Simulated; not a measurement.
Profile along the N–Nb line in NbN (rock salt)

NbN (rock salt)

```
CELL_PARAMETERS angstrom
      0.00000     2.20579     2.20579
      2.20579     0.00000     2.20579
      2.20579     2.20579     0.00000
ATOMIC_POSITIONS crystal
  N  0.00000 0.00000 0.00000
  Nb 0.50000 0.50000 0.50000
```

Fields along a shortest N–Nb line of a {110} plane (2.21 Å), from N to Nb, interpolated on the slice's grid (step about 0.2 Å). Level of theory: r2SCAN (plane waves to 500 eV, PAW, scalar-relativistic). k mesh 18×18×18. Inside the PAW spheres the values are not all-electron values, and peaks at nuclei hang on which shells count as valence. NbN is run without spin polarisation. NbN was relaxed with its symmetry unable to fall. The PAW data are the program's earlier set. This is a high-temperature form of NbN.

| distance from N (Å) | valence electron density (e/Å³) | electron localisation function |
|---|---|---|
| 0.00 | 3.22 | x |
| 0.22 | 3.43 | x |
| 0.44 | 2.73 | 0.68 |
| 0.66 | 1.36 | 0.80 |
| 0.88 | 0.70 | 0.55 |
| 1.10 | 0.53 | 0.16 |
| 1.33 | 1.01 | 0.31 |
| 1.55 | 2.71 | 0.67 |
| 1.77 | 4.73 | 0.67 |
| 1.99 | 4.88 | x |
| 2.21 | 4.22 | x |

x: too close to a nucleus for the ELF to mean much.

Density on the N–Nb line (2.21 Å) at its density minimum, 1.0 Å from N: 0.53 e/Å³. ELF at that point: 0.2.
